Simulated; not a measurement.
# Relaxation of YIn

Level of theory: DFT PBEsol, scalar-relativistic, plane waves, PAW. Run with 420 eV cutoff, 14×14×14 k-mesh, Gaussian smearing of 0.10 eV, no spin polarisation.

What was changed: uniaxial strain along a, with b, c and atoms relaxed: -1.0 %.

Command:

```bash
dft run input.yaml --threads 1 --pin off --max-ram 2560MiB --backend cpu --events-out ev --progress --plain --runs-dir out
```

Input:

```yaml
crystal:
  lattice:
    - [3.6691776532, 0.0, 0.0]
    - [0.0, 3.7155056538, 0.0]
    - [0.0, 0.0, 3.7155056538]
  atoms:
    - { symbol: "Y", position: [0.5, 0.5, 0.5] }
    - { symbol: In, position: [0.0, 0.0, 0.0] }
basis:
  ecutwfc: 420
kpoints:
  mp_grid: { grid: [14, 14, 14] }
hamiltonian:
  xc: pbesol
scf:
  occupations: { method: gaussian, width: 0.1 }
output:
  forces: true
  stress: true
  eigenvalues: true
relax:
  adjacent_minimum: "off"
  f_tol: 0.008
  max_steps: 40
  cell: { stress_tol: 0.015, fix: [a, angles] }
```

F is the free energy. Steps run on the plane waves of an earlier cell, but the last one, and at times one on the way, on a freshly chosen basis, so a repeated geometry can differ a little in energy. The held parts of the cell keep their stress, so P needn't end at zero.

Steps:

```tsv
step	F − F(1) (eV)	largest force component (eV/Å)	V (Å³/atom)	P (GPa)
1	0.0000	0.000	25.326	0.28
2	-0.0001	0.000	25.431	0.02
3	-0.0001	0.000	25.413	0.06
4	-0.0001	0.000	25.413	0.06
```

Relaxed structure:

```xyz
2
Lattice="3.6692 0.0000 0.0000 0.0000 3.7219 0.0000 0.0000 0.0000 3.7219" Properties=species:S:1:pos:R:3 pbc="T T T"
Y     1.8346    1.8609    1.8609
In    0.0000    0.0000    0.0000
```

The structure is tetragonal, space group P4/mmm (No. 123). The conventional cell has a = 3.722 Å, b = 3.722 Å, c = 3.669 Å, α = 90.00°, β = 90.00°, γ = 90.00°. Around Y (site symmetry 4/mmm) lie 8 In at 3.21 Å and 6 Y at 3.67 to 3.72 Å. In (site symmetry 4/mmm) has 8 Y at 3.21 Å and 6 In at 3.67 to 3.72 Å as nearest neighbours.

The run converged. Time: 56 s on 1 thread of Arm Neoverse V1 (shared host), peak memory 0.5 GiB.